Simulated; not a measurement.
Formation energies at 0 K from PBEsol (plane waves, PAW), against the elements in the same set-up, with no fitted corrections:

```tsv
phase	ΔH_f (eV/atom)
VPt3, Cu3Au type	-0.451
VPt2, Immm (V on 2a, Pt on 4i)	-0.576
```

**Question.** Is VPt, L1₀ or tetragonal B2 stable against these phases and the elements? Estimate its formation energy too.

**Answer.** Its ΔH_f is -0.581 eV/atom. The lowest competing mixture is 0.75 VPt2 + 0.25 V (fractions of atoms) at -0.432 eV/atom, so it lies 150 meV/atom below it and is stable within this set. The known A15 phase V3Pt and the orthorhombic B19 form of VPt are not in the set. V3Pt, rather than elemental V, would be the natural competitor on the vanadium-rich side, so the true margin is probably smaller. The full set behind this holds at least three quarters of the ordered compounds of these elements in the selection from the Crystallography Open Database that was checked; others could change the result.

Spin orders computed, not proven ground states: VPt3, Cu3Au type ferromagnetic. Standing as an ambient phase not checked: VPt, L1₀ or tetragonal B2; VPt3, Cu3Au type; VPt2, Immm (V on 2a, Pt on 4i). Began spin-polarised and lost the moments: VPt, L1₀ or tetragonal B2. All cells were relaxed under the symmetry of their starts (and spin orders); stability against distortions was not tested throughout. Rows with no word on spin ran without spin polarisation. Spin–orbit coupling is left out wherever it is not named.

Potentials: the later of the program's two PAW sets.

Formation energies count from the lowest solids of the elements computed at the same level, not from gases.
